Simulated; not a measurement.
**B started on a Si site in 4H-SiC, 96 atoms, charge +1**

Theory: DFT, r2SCAN, PAW, plane waves.

The input as it was run:

```yaml
crystal:
  lattice:
    - [9.234204, 0.000000, 0.000000]
    - [0.000000, 10.662740, 0.000000]
    - [0.000000, 0.000000, 10.075947]
  atoms:
    - { symbol: Si, position: [0.000419, 0.999950, 0.500204] }
    - { symbol: Si, position: [0.332467, 0.999647, 0.500188] }
    - { symbol: Si, position: [0.167265, 0.253868, 0.500373] }
    - { symbol: Si, position: [0.002298, 0.499427, 0.500198] }
    - { symbol: Si, position: [0.664386, 0.000137, 0.500118] }
    - { symbol: Si, position: [0.495771, 0.254298, 0.500178] }
    - { symbol: Si, position: [0.168723, 0.745697, 0.500086] }
    - { symbol: Si, position: [0.831970, 0.250205, 0.500187] }
    - { symbol: Si, position: [0.661675, 0.500138, 0.500008] }
    - { symbol: Si, position: [0.496689, 0.746089, 0.500019] }
    - { symbol: Si, position: [0.832724, 0.750135, 0.500334] }
    - { symbol: Si, position: [0.001076, 0.167463, 0.250146] }
    - { symbol: Si, position: [0.333833, 0.167202, 0.250314] }
    - { symbol: Si, position: [0.170269, 0.418425, 0.254113] }
    - { symbol: Si, position: [0.001125, 0.666767, 0.250287] }
    - { symbol: Si, position: [0.666551, 0.167640, 0.250035] }
    - { symbol: Si, position: [0.498475, 0.418506, 0.253382] }
    - { symbol: Si, position: [0.334661, 0.664062, 0.253533] }
    - { symbol: Si, position: [0.167917, 0.916161, 0.250010] }
    - { symbol: Si, position: [0.833965, 0.417030, 0.250012] }
    - { symbol: Si, position: [0.667472, 0.666873, 0.250106] }
    - { symbol: Si, position: [0.500380, 0.916257, 0.249916] }
    - { symbol: Si, position: [0.834092, 0.917305, 0.250076] }
    - { symbol: Si, position: [0.166255, 0.083706, 0.750364] }
    - { symbol: Si, position: [0.999082, 0.333268, 0.750285] }
    - { symbol: Si, position: [0.498972, 0.084010, 0.750224] }
    - { symbol: Si, position: [0.331840, 0.336102, 0.746993] }
    - { symbol: Si, position: [0.168276, 0.581571, 0.747093] }
    - { symbol: Si, position: [0.000144, 0.832849, 0.750235] }
    - { symbol: Si, position: [0.832753, 0.083196, 0.750173] }
    - { symbol: Si, position: [0.665605, 0.333636, 0.749957] }
    - { symbol: Si, position: [0.496527, 0.581983, 0.746243] }
    - { symbol: Si, position: [0.333146, 0.833031, 0.750001] }
    - { symbol: Si, position: [0.832503, 0.583216, 0.750187] }
    - { symbol: Si, position: [0.665760, 0.833147, 0.750133] }
    - { symbol: Si, position: [0.000920, 0.000292, 0.000166] }
    - { symbol: Si, position: [0.333991, 0.000460, 0.000033] }
    - { symbol: Si, position: [0.167572, 0.251272, 0.000109] }
    - { symbol: Si, position: [0.001390, 0.500177, 0.000113] }
    - { symbol: Si, position: [0.667053, 0.000363, 0.000082] }
    - { symbol: Si, position: [0.499923, 0.251287, 0.999778] }
    - { symbol: Si, position: [0.334035, 0.500279, 0.999138] }
    - { symbol: Si, position: [0.168128, 0.749426, 0.999860] }
    - { symbol: Si, position: [0.833660, 0.250263, 0.000002] }
    - { symbol: Si, position: [0.666400, 0.500304, 0.999693] }
    - { symbol: Si, position: [0.500241, 0.749418, 0.999678] }
    - { symbol: Si, position: [0.834181, 0.750261, 0.000047] }
    - { symbol: B, position: [0.327958, 0.500089, 0.503600], spin: 0.4 }
    - { symbol: C, position: [0.000621, 0.000233, 0.187457] }
    - { symbol: C, position: [0.333522, 0.000247, 0.187118] }
    - { symbol: C, position: [0.167040, 0.251286, 0.187804] }
    - { symbol: C, position: [0.001082, 0.499943, 0.187848] }
    - { symbol: C, position: [0.666519, 0.000339, 0.187356] }
    - { symbol: C, position: [0.499435, 0.251195, 0.187404] }
    - { symbol: C, position: [0.333457, 0.500088, 0.185086] }
    - { symbol: C, position: [0.167825, 0.749220, 0.187557] }
    - { symbol: C, position: [0.833334, 0.250111, 0.187076] }
    - { symbol: C, position: [0.666062, 0.500115, 0.187356] }
    - { symbol: C, position: [0.499636, 0.749383, 0.187363] }
    - { symbol: C, position: [0.833778, 0.750386, 0.187247] }
    - { symbol: C, position: [0.000355, 0.000008, 0.687223] }
    - { symbol: C, position: [0.333240, 0.000324, 0.687188] }
    - { symbol: C, position: [0.166269, 0.250355, 0.687084] }
    - { symbol: C, position: [0.999968, 0.499971, 0.686921] }
    - { symbol: C, position: [0.666285, 0.000360, 0.687118] }
    - { symbol: C, position: [0.499440, 0.250815, 0.686887] }
    - { symbol: C, position: [0.333297, 0.500130, 0.673294], spin: 0.4 }
    - { symbol: C, position: [0.167391, 0.749594, 0.686784] }
    - { symbol: C, position: [0.832923, 0.250009, 0.687236] }
    - { symbol: C, position: [0.666861, 0.500233, 0.686848] }
    - { symbol: C, position: [0.500272, 0.750132, 0.686804] }
    - { symbol: C, position: [0.833746, 0.750235, 0.687209] }
    - { symbol: C, position: [0.001053, 0.168041, 0.437853] }
    - { symbol: C, position: [0.332753, 0.166837, 0.437798] }
    - { symbol: C, position: [0.179261, 0.423134, 0.442445], spin: 0.4 }
    - { symbol: C, position: [0.000376, 0.666463, 0.437741] }
    - { symbol: C, position: [0.664646, 0.168279, 0.437680] }
    - { symbol: C, position: [0.489296, 0.423079, 0.441025], spin: 0.4 }
    - { symbol: C, position: [0.334479, 0.654001, 0.441490], spin: 0.4 }
    - { symbol: C, position: [0.167755, 0.914607, 0.437685] }
    - { symbol: C, position: [0.833366, 0.416819, 0.437617] }
    - { symbol: C, position: [0.667362, 0.667013, 0.437588] }
    - { symbol: C, position: [0.498966, 0.914984, 0.437581] }
    - { symbol: C, position: [0.833370, 0.917674, 0.437800] }
    - { symbol: C, position: [0.166949, 0.083971, 0.938036] }
    - { symbol: C, position: [0.999889, 0.333458, 0.937816] }
    - { symbol: C, position: [0.500085, 0.083944, 0.937891] }
    - { symbol: C, position: [0.333213, 0.334278, 0.935672] }
    - { symbol: C, position: [0.167441, 0.583011, 0.935725] }
    - { symbol: C, position: [0.000803, 0.833343, 0.937939] }
    - { symbol: C, position: [0.833589, 0.083281, 0.937834] }
    - { symbol: C, position: [0.666772, 0.333496, 0.937604] }
    - { symbol: C, position: [0.499409, 0.583075, 0.935306] }
    - { symbol: C, position: [0.333689, 0.833678, 0.937591] }
    - { symbol: C, position: [0.833581, 0.583398, 0.938021] }
    - { symbol: C, position: [0.666727, 0.833391, 0.937885] }
  symmetry: { detect: false }
kpoints:
  mp_grid: { grid: [1, 1, 1], shift: [0.25, 0.25, 0.25] }
hamiltonian:
  xc: r2scan
total_charge: 1
magnetization:
  spin_polarized: true
scf:
  occupations: { method: fermi_dirac, width: 0.01 }
output:
  forces: true
  eigenvalues: true
  populations: true
  charged_corrections: { epsilon: 9.7 }
  eigenstates: { kpoints: [[0.25, 0.25, 0.25]], e_range: [-6.0, 6.0], localisation: true }
```

Command:

```sh
dft run in.yaml --threads 4 --pin off --max-ram 61750MiB --runs-dir r --events-out ev --progress --plain --backend cuda --devices 0, --max-vram 37GiB
```

Output (machine lines and repeated set-up lines are left out; […] marks rows cut from tables):

```
Pseudopotentials: kind: paw
Functional definition: r2SCAN
  parameter k0 = 0.174
  parameter k1 = 0.065
  parameter a1 = 4.9479
  exchange = r2scan_x(k0 = k0, k1 = k1, a1 = a1)
  correlation = r2scan_c
Crystal: 96 atoms, lattice volume = 992.097 Å³
Basis set: ecut = 500 eV, 25207 PW (Γ), exchange–correlation on 288×320×300 points (64 copies of the dense FFT grid, shifted against one another)
Bands: 288, of which v1, the nominal top of the filled ones, is band 191 counted from 1 (190 counted from 0)
Symmetry: 1 space group operations
k-points: 1
Non-local potential: Si, projectors of the file, l = 0: 2, l = 1: 2, l = 2: 2
Non-local potential: B, projectors of the file, l = 0: 2, l = 1: 2, l = 2: 1
Non-local potential: C, projectors of the file, l = 0: 2, l = 1: 2, l = 2: 1
PAW form: soft (Blöchl's): semilocal exchange-correlation on the pseudo side does not see the compensation charge
PAW frozen core: Si, regenerated for the run's functional (the file was generated under x = pbe(κ = 0.804, μ = 0.2195149727645171), c = pbe(β = 0.06672455060314922))
PAW frozen core: B, regenerated for the run's functional (the file was generated under x = pbe(κ = 0.804, μ = 0.2195149727645171), c = pbe(β = 0.06672455060314922))
PAW frozen core: C, regenerated for the run's functional (the file was generated under x = pbe(κ = 0.804, μ = 0.2195149727645171), c = pbe(β = 0.06672455060314922))
PAW one-centre angular grid: Si, 302 points (default); XC on 160 Gauss nodes
PAW one-centre angular grid: B, 302 points (default); XC on 160 Gauss nodes
PAW one-centre angular grid: C, 302 points (default); XC on 239 of its mesh's 2573 points in the sphere
Initial density: superposition of atomic densities (chi_scale 0.1, normalization cell)
Starting moments: Σ|m| = 2 μB on 5 of 96 sites
Initial wavefunctions: pseudopotential atomic-orbital guess
Functional: x = r2scan, c = r2scan; τ floored in thin density (d = 2e-4 eV/Å³)
SCF iter   1: F=—  HF=-42369.443260 eV  |F-HF|=—  |Δ(HF+E_count)|=         —  Δρ=7.28e-2 (↑7.12e-2 ↓7.28e-2)  dr2=2.53e2  dr2_τ=6.82e0  dr2_m=1.56e-1  M=0.016 μB ∫|m|=0.868 μB  β_m=0.30  ethr=3.10e-3  ⟨swp⟩=6.0  Hψ=2529  notcnv=0  defer=128
preconditioner: auto → Resta (q_TF=auto, 2.327 Å⁻¹)  ε∞=3.9  [insulator: Δε(μ)=0.097 eV  Ē_g=13.557 eV  σ=0.010 eV  W_gap=0.98  n_scr=218 (ndim 8)  ℏωp=23.0 eV  f_vac=0.000  D(μ)=1.54/eV (n_scr^D=0)  ε∞_Penn≈3.9]
spin=Collinear: Resta preconditioning applied to the charge; magnetization (m = ρ↑ − ρ↓) channel mixes plain (no charge-response kernel on spin).
SCF iter   2: F=—  HF=-42322.178385 eV  |F-HF|=—  |Δ(HF+E_count)|=    4.73e1  Δρ=4.25e-2 (↑4.13e-2 ↓4.25e-2)  dr2=8.37e1  dr2_τ=5.71e-1  dr2_m=9.19e-2  M=0.001 μB ∫|m|=0.684 μB  β_m=0.30  ethr=3.10e-3  ⟨swp⟩=3.0  Hψ=1071  notcnv=0  defer=180  κ⁻¹=1.0e0(r=1)
SCF iter   3: F=—  HF=-42305.869758 eV  |F-HF|=—  |Δ(HF+E_count)|=    1.63e1  Δρ=1.47e-2 (↑1.47e-2 ↓1.47e-2)  dr2=4.94e0  dr2_τ=4.21e-1  dr2_m=5.59e-2  M=0.000 μB ∫|m|=0.542 μB  β_m=0.30  ethr=3.10e-3  ⟨swp⟩=3.0  Hψ=805  notcnv=0  defer=180  κ⁻¹=4.2e-3(r=2)
SCF iter   4: F=—  HF=-42307.968468 eV  |F-HF|=—  |Δ(HF+E_count)|=    2.10e0  Δρ=5.57e-3 (↑5.57e-3 ↓5.26e-3)  dr2=6.56e-1  dr2_τ=6.21e-3  dr2_m=3.21e-2  M=0.000 μB ∫|m|=0.451 μB  β_m=0.30  ethr=1.29e-3  ⟨swp⟩=3.0  Hψ=945  notcnv=0  defer=180  κ⁻¹=6.6e-4(r=3)
SCF iter   5: F=—  HF=-42308.077408 eV  |F-HF|=—  |Δ(HF+E_count)|=   1.09e-1  Δρ=1.94e-3 (↑1.87e-3 ↓1.94e-3)  dr2=2.93e-2  dr2_τ=1.58e-3  dr2_m=1.86e-2  M=0.000 μB ∫|m|=0.383 μB  β_m=0.30  ethr=1.72e-4  ⟨swp⟩=2.0  Hψ=792  notcnv=0  defer=180  κ⁻¹=4.2e-5(r=4)
SCF iter   6: F=—  HF=-42308.074385 eV  |F-HF|=—  |Δ(HF+E_count)|=   3.02e-3  Δρ=1.22e-3 (↑1.20e-3 ↓1.22e-3)  dr2=8.76e-3  dr2_τ=1.05e-4  dr2_m=1.13e-2  M=0.000 μB ∫|m|=0.325 μB  β_m=0.30  ethr=7.67e-6  ⟨swp⟩=2.0  Hψ=792  notcnv=0  defer=180  κ⁻¹=6.2e-6(r=5)
[…]
Mixer restart at iter 7: flushing history
spin-set hold released at iteration 7 (site moments contracting): the magnetisation degrees of freedom join the quasi-Newton model from the next iteration; the mixer history was flushed
[…]
SCF iter  14: F=—  HF=-42308.098027 eV  |F-HF|=—  |Δ(HF+E_count)|=   2.79e-6  Δρ=6.65e-6 (↑6.61e-6 ↓6.65e-6)  dr2=4.30e-8  dr2_τ=2.93e-9  dr2_m=3.92e-7  M=0.000 μB ∫|m|=0.005 μB  β_m=0.30  ethr=2.62e-11  ⟨swp⟩=17.5  Hψ=4011  notcnv=0  κ⁻¹=8.4e-6(r=7)
SCF iter  15: F=—  HF=-42308.098028 eV  |F-HF|=—  |Δ(HF+E_count)|=   1.27e-6  Δρ=2.48e-6 (↑2.33e-6 ↓2.48e-6)  dr2=1.36e-8  dr2_τ=4.81e-10  dr2_m=4.95e-8  M=0.000 μB ∫|m|=0.002 μB  β_m=0.30  ethr=1.13e-11  ⟨swp⟩=4.0  Hψ=1706  notcnv=0  κ⁻¹=1.8e-6(r=8)
SCF iter  16: F=—  HF=-42308.098028 eV  |F-HF|=—  |Δ(HF+E_count)|=   1.37e-7  Δρ=1.16e-6 (↑1.01e-6 ↓1.16e-6)  dr2=4.87e-9  dr2_τ=9.46e-11  dr2_m=9.31e-9  M=-0.000 μB ∫|m|=0.001 μB  β_m=0.30  ethr=3.57e-12  ⟨swp⟩=4.0  Hψ=1587  notcnv=0  κ⁻¹=8.0e-7(r=8)
SCF iter  17: F=—  HF=-42308.098028 eV  |F-HF|=—  |Δ(HF+E_count)|=   1.91e-8  Δρ=5.59e-7 (↑4.82e-7 ↓5.59e-7)  dr2=1.42e-9  dr2_τ=2.27e-11  dr2_m=2.06e-9  M=-0.000 μB ∫|m|=0.000 μB  β_m=0.30  ethr=1.28e-12  ⟨swp⟩=4.0  Hψ=1765  notcnv=0  κ⁻¹=5.9e-6(r=8)
SCF iter  18: F=-42308.098028 eV  HF=-42308.098028 eV  |F-HF|=3.20e-10  |Δ(HF+E_count)|=   4.73e-9  Δρ=1.67e-7 (↑1.67e-7 ↓1.64e-7)  dr2=1.30e-10  dr2_τ=2.57e-12  dr2_m=2.17e-10  M=-0.000 μB ∫|m|=0.000 μB  ethr=1.00e-12  ⟨swp⟩=2.0  Hψ=966  notcnv=0
SCF 1 converged in 18 iterations: F = -42308.098028 eV  dr2 = 1.30e-10
  greatest PAW one-centre occupation: 0.662 electrons in one spin orbital (limit 2), on the C atom at site 54 (counted from 0), in its partial waves of l = 0
WARN: the starting moments were not kept: the SCF closed with an absolute magnetisation of 9.5e-5 μB, where they sum to 2 μB in size (5 sites). That is at most 0.1 of that sum. Measured as dr2_m measures the in/out step, that magnetisation stands 1.1e-10 eV from none, at or under the dr2_threshold of 1.0e-7 eV: it is no larger than a step whose dr2_m would equal this threshold. The system may hold
this state was not tested for a lower state beside it, because the mixer in use, unlike msr1, does not test its closes by its own steps (another_mixer; see scf.mixing.algorithm and scf.lower_state_search)
NSCF: frozen V_eff on 1 k-points
SCF converged after 18 iterations
Magnetization: -0.0000 μB (191.0000 up, 191.0000 down)
Absolute magnetization: 0.0001 μB (∫|ρ↑−ρ↓|, with the PAW one-centre terms)
Spin contamination: 0.0000 ħ² per cell (⟨S²⟩ above its minimum at these occupations)
Per-site moments (μB) at R_I (Å): [(-1.460551304654146e-7, 0.776607520789415), (-8.572697985070842e-8, 0.7752613007229626), (1.2243329069567953e-7, 0.7761952663425039), (1.803493281910362e-7, 0.7761364936208521), (-1.6316828519290648e-7, 0.7772676399419728), (-2.270006689993567e-8, 0.7751056661273491), (3.3932222338549667e-7, 0.7744700186750137), (-3.2452942336198274e-7, 0.7768937213997278), (-1.4
Free energy (F): -42308.098028 eV
Harris-Foulkes:  -42308.098028 eV  (|F-HF|=3.20e-10)
Internal energy: -42308.098027 eV  (E = F + TS)
E sigma→0 (E₀):  -42308.098027 eV
Entropy (-TS):   -0.000001 eV (-0.000 meV/atom)
Fermi energy:    9.181290 eV
--- Per-component energies (eV) ---
  E_band       = 1180.879373
  E_kinetic    = 6485.893641
  E_local      = -4989.227664  (includes V_loc(G=0)·N_el)
  E_nonlocal   = 2399.481211
  E_hartree    = 1554.498257
  E_xc         = -4823.169315
  E_vxc        = -5655.845441  (∫ρ·V_xc dr)
  E_paw        = -29330.778785  (= ΣΔE_a)
  E_vpaw       = -434.651716  (= ΣTr[D̂ρ^β])
  E_aug_tail   = 0.000383  (compensation charges beyond the density's cutoff)
  E_vtau       = 266.232370  (kinetic-family band-sum trace: ∫τ·v_τ [+ j·A + Jᵃ·Aᵃ] dr)
  E_ewald      = -13599.995824
  E_core_change = -4.799932  (= ΣΔE_core)
  E_smearing   = -0.000001  (= −TS)
  E_closure    = 0.000000  (closes the sum)
  E_deformation_potential = 17.976309  (in the stress; not in F)
  Σ components = -42308.098028   (vs F -42308.098028, Δ=0.00e0)
--- Forces (eV/Å), atoms counted from 1 ---
  atom   1  Si    -0.01653409    -0.00727064     0.02231951
  atom   2  Si    -0.00173821    -0.00585036     0.01590360
  atom   3  Si     0.01949680    -0.02299801     0.04168605
  atom   4  Si    -0.01292822     0.04875204     0.04786158
  atom   5  Si    -0.00364701    -0.01224503     0.02473798
  atom   6  Si    -0.04243389    -0.02756491     0.04475829
  atom   7  Si    -0.05648288    -0.00722486     0.04509141
  atom   8  Si    -0.00163429     0.00881011     0.01743936
  atom   9  Si    -0.00654453     0.05120131     0.04343429
  atom  10  Si     0.03151612    -0.00749916     0.03969653
  atom  11  Si    -0.01155988    -0.00411791     0.01774326
  atom  12  Si     0.00242255     0.00209220    -0.00689640
  atom  13  Si    -0.00035924    -0.00040446    -0.00366910
  atom  14  Si     0.02838070     0.01027164    -0.03717956
  atom  15  Si     0.00192127    -0.00158501    -0.00193954
  atom  16  Si     0.00255452     0.00150206    -0.00832613
  atom  17  Si    -0.02110405     0.01557958    -0.03393915
  atom  18  Si     0.00441744    -0.02800692    -0.03849966
  atom  19  Si     0.00397637     0.00102708    -0.00565200
  atom  20  Si     0.00046116    -0.00600587    -0.00530403
  atom  21  Si     0.00180696    -0.00083781    -0.00392742
  atom  22  Si    -0.00134881     0.00065423    -0.00452543
  atom  23  Si     0.00268786     0.00197574    -0.00401015
  atom  24  Si     0.00277565    -0.00080258    -0.00169252
  atom  25  Si     0.00035252    -0.00240633     0.00113519
  atom  26  Si    -0.00600278    -0.00639665     0.00062013
  atom  27  Si    -0.00689169    -0.04099399    -0.01377303
  atom  28  Si    -0.04042142     0.02001289    -0.01547270
  atom  29  Si    -0.00759267     0.00040003    -0.00084141
  atom  30  Si    -0.00181723     0.00249279     0.00145360
  atom  31  Si     0.00049686     0.00076688     0.00193400
  atom  32  Si     0.03241438     0.02358061    -0.01410671
  atom  33  Si     0.00179465    -0.00080852     0.00282551
  atom  34  Si    -0.00468665     0.00345583    -0.00320150
  atom  35  Si    -0.00519458    -0.00390437     0.00024806
  atom  36  Si    -0.00105252     0.00241495    -0.00189284
  atom  37  Si    -0.00175649     0.00006477     0.00024951
  atom  38  Si    -0.00967588    -0.00001062    -0.00931921
  atom  39  Si    -0.00484311    -0.01142195    -0.00952996
  atom  40  Si     0.00101731     0.00264570    -0.00051217
  atom  41  Si     0.00666812     0.00265357    -0.00804704
  atom  42  Si    -0.00298862    -0.00151036    -0.00784062
  atom  43  Si     0.00303901     0.00604348    -0.00923129
  atom  44  Si    -0.00086553     0.00149181    -0.00161968
  atom  45  Si     0.00024843    -0.01121160    -0.00749702
  atom  46  Si    -0.00604186     0.00698453    -0.00696357
  atom  47  Si    -0.00079641    -0.00091076    -0.00009910
  atom  48  B     -0.08648911     0.00019923     0.06278211
  atom  49  C     -0.00397405    -0.00245086    -0.00243943
  atom  50  C     -0.00131236    -0.00424591    -0.00216833
  atom  51  C      0.00137295    -0.01534434     0.00657386
  atom  52  C     -0.01300881     0.01626781     0.00455981
  atom  53  C     -0.00074175    -0.00440758    -0.00239570
  atom  54  C     -0.00120518    -0.01763621     0.00896459
  atom  55  C     -0.00118669     0.00378195     0.03164589
  atom  56  C     -0.01732597     0.00742128     0.00722043
  atom  57  C     -0.00157326     0.00179053     0.00064471
  atom  58  C      0.00992819     0.01148789     0.00845503
  atom  59  C      0.01010948     0.00477012     0.00830449
  atom  60  C     -0.00204072    -0.00003041    -0.00297706
  atom  61  C      0.00452911     0.00089458    -0.00993631
  atom  62  C      0.00231067     0.00361809    -0.00943957
  atom  63  C      0.00345924     0.01324909    -0.01246527
  atom  64  C      0.01514187    -0.00755477    -0.01431554
  atom  65  C      0.00418747     0.00224167    -0.01264414
  atom  66  C      0.00748414     0.01146983    -0.01912749
  atom  67  C      0.01313186    -0.00507911     0.21285280
  atom  68  C      0.01293182    -0.00622760    -0.01603686
  atom  69  C      0.00272626    -0.00151551    -0.00996076
  atom  70  C     -0.00408354    -0.01204198    -0.01659507
  atom  71  C     -0.00891239    -0.00609257    -0.01310808
  atom  72  C      0.00631290    -0.00241468    -0.01102515
  atom  73  C     -0.00452259     0.00324023    -0.01220335
  atom  74  C      0.01394912     0.01557201    -0.00746721
  atom  75  C     -0.16945561    -0.11677882    -0.08942416
  atom  76  C      0.02141036    -0.00198067    -0.00620522
  atom  77  C      0.02769992     0.00753538    -0.01769628
  atom  78  C      0.25967790    -0.14261195    -0.11446553
  atom  79  C      0.02631421     0.24897014    -0.10380994
  atom  80  C      0.01948562     0.01952437    -0.01302527
  atom  81  C      0.01150392    -0.03355685    -0.01995225
  atom  82  C      0.00001214    -0.00934598    -0.00479522
  atom  83  C     -0.00442562     0.02089729    -0.01004806
  atom  84  C      0.00960132     0.00000151    -0.00626844
  atom  85  C     -0.00170792    -0.00400067     0.00313658
  atom  86  C     -0.00108680     0.00136097     0.00598430
  atom  87  C     -0.00435106    -0.00301605     0.00247925
  atom  88  C     -0.00221008     0.01042398     0.02216938
  atom  89  C      0.00644328    -0.00357063     0.02342292
  atom  90  C     -0.00489819    -0.00166672     0.00299349
  atom  91  C     -0.00227536    -0.00062558     0.00370470
  atom  92  C     -0.00485451     0.00103518     0.00669112
  atom  93  C     -0.01159633    -0.00432044     0.02549080
  atom  94  C     -0.00255076    -0.00537042     0.00434282
  atom  95  C     -0.00359437     0.00413802     0.00277812
  atom  96  C     -0.00191769    -0.00091815     0.00148072
  max |Σ_I F_I| component: 3.11e-4 eV/Å
--- Charged-cell corrections in eV (Makov–Payne, q = +1.000 e, ε = 9.700) ---
  F (periodic)     = -42308.098028  (uncorrected; the corrections below are reported, never added to it)
  E_corr1          = +0.210028  (monopole, q²α_M/2εL)
  F Makov-Payne    = -42307.888000  (F + E_corr1; no measured alignment; for a localised charge, not one spread in a band: unchecked)
--- Band table (eV) ---
  k-point 0 ↑: bands = ["-6.6497", "-6.0989", "-6.0255", "-5.9117", "-5.4845", "-5.3808", "-5.3006", "-5.0384", "-4.8470", "-4.7848", "-4.5357", "-4.4594", "-4.3740", "-4.3276", "-4.1677", "-4.0873", "-3.9768", "-3.8269", "-3.6976", "-3.6611", "-3.5746", "-3.4516", "-3.3923", "-3.3440", "-3.2248", "-3.0937", "-2.9928", "-2.9797", "-2.9574", "-2.9190", "-2.8567", "-2.8170", "-2.7012", "-2.6630", "- …
  k-point 0 ↓: bands = ["-6.6497", "-6.0989", "-6.0255", "-5.9117", "-5.4845", "-5.3808", "-5.3006", "-5.0384", "-4.8470", "-4.7848", "-4.5357", "-4.4594", "-4.3740", "-4.3276", "-4.1677", "-4.0873", "-3.9768", "-3.8269", "-3.6976", "-3.6611", "-3.5746", "-3.4516", "-3.3923", "-3.3440", "-3.2248", "-3.0937", "-2.9928", "-2.9797", "-2.9574", "-2.9190", "-2.8567", "-2.8170", "-2.7012", "-2.6630", "- …
--- Löwdin populations: 96 sites ---
  site symbol       q [e]    m [muB]
     0     Si      2.8801    -0.0000
     1     Si      2.8776    -0.0000
[…]
    94      C      5.0159    -0.0000
    95      C      5.0177    -0.0000
  spilling = 0.010108 (of n_electrons = 382.000000)
```

Absolute energies hang on the potentials; compare differences alone.

The atoms are those of an earlier PBEsol relaxation. One k point and one spin start were run, so the state needn't be the lowest, and an added charge can sit in a band of the host.

Time: 32 s of wall time on one NVIDIA H100 with 4 processor threads, on a host shared with other runs; peak host memory 2.7 GiB.
